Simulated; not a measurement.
Relaxed polymorphs of Re. These are PBEsol (plane waves to 420 eV, PAW, scalar-relativistic) values and carry that method's errors. One row is withheld; estimate it from its structure type, its coordination and the trend of the others.

```tsv
structure	coordination	E − E(first row) (eV/atom)	V (Å³/atom)
P6₃/mmc, hP2, hcp (Mg type)	Re 12 (anticuboctahedral)	0.00	14.55
I4/mmm, tI2	–	0.32	14.70
Im-3m, cI2, bcc (W type)	Re 8 (cubic)+6	…	…
Fm-3m, cF4, fcc (Cu type)	Re 12 (cuboctahedral)	0.07	14.61
```

**Question.** What belongs in the gaps?

**Answer.** 
- Im-3m, cI2, bcc (W type), E − E(first row) (eV/atom): 0.32
- Im-3m, cI2, bcc (W type), V (Å³/atom): 14.68

The withheld cell: Im-3m (No. 229), cI2, bcc (W type); a = 3.085 Å, b = 3.085 Å, c = 3.085 Å, α = 90.00°, β = 90.00°, γ = 90.00°; Re 2a (0.000, 0.000, 0.000). Coordination numbers (neighbours up to the widest gap in distance over summed covalent radii, below 1.35; n+m marks a second, longer set).

Each run could gain symmetry but not lose that of its start, so entries can be saddle points. From databases, or of a type measured for this composition: P6₃/mmc, hP2, hcp (Mg type); Fm-3m, cF4, fcc (Cu type); the others are generated cells (placed on structure types, drawn at random, substituted or restacked) that were not matched to a known phase here. Energies are at zero temperature and pressure, without zero-point motion. No spin polarisation in the result.
